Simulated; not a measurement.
**The Cd–Br system**

Level of theory: DFT PBE, scalar-relativistic, plane waves, PAW. Settings: cutoff 420 eV, Γ-centred meshes spaced at most about 0.3 Å⁻¹, and about 0.25 Å⁻¹ or finer for metals (2π included), Gaussian smearing. No spin polarisation.

Energies over the elements count from the elements' standard structures at the same level, with no fitted energy shifts. The references include crystalline Br.

Temperature and zero-point effects are left out. Weakly bound directions are ill-defined at this level, which has no dispersion term (Cd3Br2 R-3m, CdBr P2_1/m, Cd2Br3 R-3m, CdBr2 R-3m). Kohn–Sham gaps at this level usually fall short of measured ones. In Cd2Br R3m, Cd2Br3 R-3m an odd number of electrons in the primitive cell allows no gap without spin; a larger cell or a magnetic state could open one. The reference form of Br is held partly by dispersion forces, which this level lacks.

Database cells and invented structures were relaxed alike (other known phases may be missing); the table has the lowest at each composition. The lowest database cell of Cd (-0.006) lies slightly below the reference, and the hull starts from that value.

```csv
phase,lowest structure,reached from,V (Å³/atom),ΔE_f (eV/atom),above hull (eV/atom),gap on mesh (eV)
Cd3Br,R-3c (No. 167),anti-AlF3 type (R-3c),27.9,-0.100,0.236,0.00
Cd2Br,R3m (No. 160),3R molybdenite type (R3m),28.3,-0.274,0.173,0.00
Cd3Br2,R-3m (No. 166),anti-tetradymite type (R-3m),31.5,-0.363,0.172,0.00
CdBr,P2_1/m (No. 11),"a relaxed cell, shaken at random and relaxed again",37.8,-0.520,0.146,0.13
Cd2Br3,R-3m (No. 166),tetradymite type (R-3m),33.1,-0.610,0.188,0.00
CdBr2,R-3m (No. 166),a cell as deposited in COD,34.1,-0.887,0.000,2.94
CdBr3,R-3c (No. 167),AlF3 type (R-3c),30.4,-0.412,0.253,0.00
CdBr6,Im-3m (No. 229),random cell,37.7,-0.041,0.340,0.00
```

On the hull of the phases computed: CdBr2.

CdBr in this cell would release 146 meV/atom by parting into 25.0 % Cd + 75.0 % CdBr2 (shares of atoms). Cd3Br2 in this cell would release 172 meV/atom by parting into 40.0 % Cd + 60.0 % CdBr2 (shares of atoms). Cd2Br in this cell would release 173 meV/atom by parting into 50.0 % Cd + 50.0 % CdBr2 (shares of atoms). Some types were kept out of the candidates beforehand, so the set may lack a known form.
